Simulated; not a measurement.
Given:

CdCO₃:
```
CdCO3
1.0
    2.49919     1.44291     5.54600
   -2.49919     1.44291     5.54600
    0.00000    -2.88582     5.54600
Cd C O
2 2 6
Direct
  0.00000   0.00000   0.00000
  0.50000   0.50000   0.50000
  0.25000   0.25000   0.25000
  0.75000   0.75000   0.75000
  0.50921   0.99079   0.25000
  0.25000   0.50921   0.99079
  0.99079   0.25000   0.50921
  0.49079   0.00921   0.75000
  0.75000   0.49079   0.00921
  0.00921   0.75000   0.49079
```

This is the PBE-relaxed structure.

Question: All from plane-wave PAW PBE, unless another level is named. Predict the smallest direct gap on the standard path.

Answer: 3.61 eV.

Question: What about the hole effective mass?

Answer: 0.81, 4.0, 5.2 mₑ (principal values).

Question: Predict the formation energy from the elements (no fitted shifts).

Answer: -1336 meV/atom.

Question: Predict the electron effective mass.

Answer: 0.43, 0.43, 1.6 mₑ (principal values).

Question: Give the weight of the conduction-edge state by species (Voronoi cells).

Answer: O 51 %, Cd 40 %, C 9 %.

Question: Give the conduction-band minimum.

Answer: at Γ.

Space group R-3c. The workflow started from an entry of the Crystallography Open Database (COD). Whether it is the stable phase at ambient conditions was not checked. Symmetry was held in the PBE relaxation; its stability against distortions is not shown here. The references are the lowest solids computed at this level, not always the standard phases (solids in place of the gases). Spin–orbit coupling is left out wherever it is not named.

Potentials: the later of the program's two PAW sets.
